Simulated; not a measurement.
# YMg$_{3}$: what symmetry allows forces and stress to be

```xyz
4
Lattice="3.4050 0.0000 0.0000 -1.7025 2.9488 0.0000 0.0000 0.0000 11.0888" Properties=species:S:1:pos:R:3 pbc="T T T"
Y     1.7025    0.9829    5.5386
Mg    1.7025    0.9829    0.0461
Mg    0.0000    1.9659    2.6455
Mg    0.0000    1.9659    8.4031
```

Computed with DFT PBEsol, scalar-relativistic, plane waves, PAW.

Plane waves to 420 eV, a k mesh through Γ of 15×15×4 on the computed 4-atom cell and Gaussian smearing (0.10 eV); no spin polarisation.

This distorted cell has space group P3m1, with 6 operations.

Question: Without a calculation: in which directions can each atom feel a force?

Answer: A force must be left unchanged by every operation that keeps its atom in place, so it lies in the space that those operations leave fixed. Atoms that the group maps onto each other feel forces of one size.
```csv
atom,site symmetry,operations at the site,equivalent to atom,allowed force (Cartesian)
Y1,3m.,6,1,"along (0.00, 0.00, 1.00)"
Mg2,3m.,6,2,"along (0.00, 0.00, 1.00)"
Mg3,3m.,6,3,"along (0.00, 0.00, 1.00)"
Mg4,3m.,6,4,"along (0.00, 0.00, 1.00)"
```

That leaves 4 independent force components of 12, tied by 1 condition that the forces sum to zero, so 3 remain. A relaxation in this cell that keeps the symmetry moves the atoms in these directions alone.

Question: And the stress tensor?

Answer: It must be invariant under the point group, which leaves 2 independent components: yz, xz, xy vanish; xx = yy.

Question: Do the computed values obey this?

Answer: Yes. Forces (eV/Å):
```
Y1   0.000  0.000 -0.027
Mg2  0.000  0.000 -0.123
Mg3  0.000  0.000  0.117
Mg4  0.000  0.000  0.034
```

Stress (GPa, compression positive, xx yy zz yz xz xy): -3.00 -3.00 -3.37 0.00 0.00 0.00. The program imposes the same operations on density, forces and stress, so this confirms the analysis and is no independent test of the calculation.

Time and hardware: the PBEsol single point behind this (4 atoms in its input) needed 17 s (wall time) on one thread (processor not recorded). The program was a development build.
